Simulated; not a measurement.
Ru:
```yaml
crystal:
  lattice:
    - [3.52110, 0.00000, 0.00000]
    - [-1.76055, 3.04937, 0.00000]
    - [0.00000, 0.00000, 28.00000]
  atoms:
    - { symbol: Ru, position: [0.33333, 0.66667, 0.48121] }
    - { symbol: Ru, position: [0.66667, 0.33333, 0.51879] }
```
The run is spin-polarised; directions of the spins, atom by atom: ↑ ↑.
The layer is periodic in x and y and isolated along z.

Relaxed with r²SCAN+D4. Special points in fractions of this cell's reciprocal vectors: Γ (0.000, 0.000, 0.000); M (0.500, 0.000, 0.000); K (0.333, 0.333, 0.000).

### Question
List the band energies nearest the Fermi level at these points for r²SCAN+D4 in a plane-wave PAW code.

### Answer
In eV from the Fermi level; about four levels below and three above (degenerate sets whole), none deeper than 8.9 eV; points with the same levels are listed once.

| k | below | above |
|---|---|---|
| Γ ↑ | -4.52 -4.52 -4.23 -1.59 -0.25 | 0.65 0.65 1.25 1.25 |
| M ↑ | -2.26 -1.66 -1.56 -0.04 | 1.16 1.45 2.86 |
| K ↑ | -2.66 -2.66 -1.92 -0.46 -0.46 | 0.77 3.35 3.35 |
| Γ ↓ | -4.05 -4.05 -3.55 -0.27 | 0.58 1.58 1.58 |
| M ↓ | -2.24 -1.52 -0.87 -0.82 | 1.16 1.54 1.87 |
| K ↓ | -2.71 -2.44 -2.44 -1.35 | 0.80 0.80 1.34 |

Space group P-3m1 (buckled honeycomb). The layer was typed in or built on a layer type; whether it exists free-standing was not checked. The cell was relaxed with r²SCAN+D4 under the symmetry of its start; whether a distortion lowers the energy is not shown. Spin order of the final state: ferromagnetic, not a proven ground state; an antiferromagnetic start lost its moments and ended higher in energy. Other orbital occupations within this spin state were not tried. The pairwise dispersion correction was not fitted to metals. Spin–orbit coupling is left out wherever it is not named.

Potentials: the later of the program's two PAW sets.
